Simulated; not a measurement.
NbAs (NbAs type, space group I4_1md)

```yaml
crystal:
  lattice:
    - [-1.73679, 1.73679, 5.87436]
    - [1.73679, -1.73679, 5.87436]
    - [1.73679, 1.73679, -5.87436]
  atoms:
    - { symbol: Nb, position: [0.99889, 0.99889, 0.00000] }
    - { symbol: Nb, position: [0.74889, 0.24889, 0.50000] }
    - { symbol: As, position: [0.41711, 0.41711, 0.00000] }
    - { symbol: As, position: [0.16711, 0.66711, 0.50000] }
```

The slice is a (001) plane (indices of the conventional cell) through the point (0.417, 0.417, 0.000) (fractional), spanned by u = [101] and v = [011] in vectors of this cell: u (3.47 Å) and v (3.47 Å, at 90° to u). It covers one period; positions are fractions (u, v).

The numbers are results of PBE (plane waves to 420 eV, PAW, scalar-relativistic), not measurements. k mesh 19×19×19. These are valence fields of a PAW run, semicore shells included where kept as valence: close to a nucleus they are smooth pseudo fields. At this level the bands of NbAs touch or barely overlap. NbAs is run without spin polarisation. NbAs was relaxed with its symmetry unable to fall. Relaxed NbAs has the space group of a phase filed in the COD or a table of measured cells, and wasn't matched to it further.

Three fields on this plane, each scaled to ten steps between its own extremes (0 low, 9 high; the total valence density on a logarithmic scale, the potential cut 8 eV below its top; x marks points blanked near nuclei; v = 0 in the bottom row):

Map A
```
|xxxxxxxx9875322235789xxxxxxx|
|xxxxxxxx9875322235789xxxxxxx|
|xxxxxxxx9875321235789xxxxxxx|
|xxxxxxx998642111246899xxxxxx|
|xxxxxxx997532111235799xxxxxx|
|xxxxxx99864210001246899xxxxx|
|xxxx999864210000012468999xxx|
|x999998643110000011346899999|
|9999876431100000001134678999|
|8877654211111111111112456778|
|6655432100112232211001234556|
|33322100001233x3321000012233|
|2221100000123xxx321000001122|
|111100000013xxxxx31000000111|
|2221100000123xxx321000001122|
|33322100001233x3321000012233|
|6655432100112232211001234556|
|8877654211111111111112456778|
|9999876431100000001134678999|
|x999998643110000011346899999|
|xxxx999864210000012468999xxx|
|xxxxxx99864210001246899xxxxx|
|xxxxxxx997532111235799xxxxxx|
|xxxxxxx998642111246899xxxxxx|
|xxxxxxxx9875321235789xxxxxxx|
|xxxxxxxx9875322235789xxxxxxx|
|xxxxxxxx9875322235789xxxxxxx|
|xxxxxxxxx87532223578xxxxxxxx|
```

Map B
```
|xxxxxxxx8753211123578xxxxxxx|
|xxxxxxxx8653211123568xxxxxxx|
|xxxxxxxx8643211123468xxxxxxx|
|xxxxxxx976432111234679xxxxxx|
|xxxxxxx865432111234568xxxxxx|
|xxxxxx87654322222345678xxxxx|
|xxxx987654433333334456789xxx|
|x887766544444444444445667788|
|6665554444455555554444455566|
|4444333344566777665443333444|
|2222222334578888875433222222|
|11111122356899x9986532211111|
|0000011235789xxx987532110000|
|000000123578xxxxx87532100000|
|0000011235789xxx987532110000|
|11111122356899x9986532211111|
|2222222334578888875433222222|
|4444333344566777665443333444|
|6665554444455555554444455566|
|x887766544444444444445667788|
|xxxx987654433333334456789xxx|
|xxxxxx87654322222345678xxxxx|
|xxxxxxx865432111234568xxxxxx|
|xxxxxxx976432111234679xxxxxx|
|xxxxxxxx8643211123468xxxxxxx|
|xxxxxxxx8653211123568xxxxxxx|
|xxxxxxxx8753211123578xxxxxxx|
|xxxxxxxxx75321112357xxxxxxxx|
```

Map C
```
|xxxxxxxx0257889887520xxxxxxx|
|xxxxxxxx0367888887530xxxxxxx|
|xxxxxxxx0467888887640xxxxxxx|
|xxxxxxx014677777776410xxxxxx|
|xxxxxxx035666666666530xxxxxx|
|xxxxxx02455555555555420xxxxx|
|xxxx002445544434445544200xxx|
|x000134444332212233444431000|
|2334455543210000012345554433|
|6666665542100000001245566666|
|8887776431000000000134677788|
|99988764200000x0000024678899|
|9999876420000xxx000024678999|
|999987542000xxxxx00024578999|
|9999876420000xxx000024678999|
|99988764200000x0000024678899|
|8887776431000000000134677788|
|6666665542100000001245566666|
|2334455543210000012345554433|
|x000134444332212233444431000|
|xxxx002445544434445544200xxx|
|xxxxxx02455555555555420xxxxx|
|xxxxxxx035666666666530xxxxxx|
|xxxxxxx014677777776410xxxxxx|
|xxxxxxxx0467888887640xxxxxxx|
|xxxxxxxx0357888887630xxxxxxx|
|xxxxxxxx0257889887520xxxxxxx|
|xxxxxxxxx25789998752xxxxxxxx|
```

Task: Assign the maps to these fields: electron localisation function (ELF); valence electron density; electrostatic potential energy of an electron, from the cell's mean.

Result: A is the electron localisation function (ELF); B is the valence electron density; C is the electrostatic potential energy of an electron, from the cell's mean.
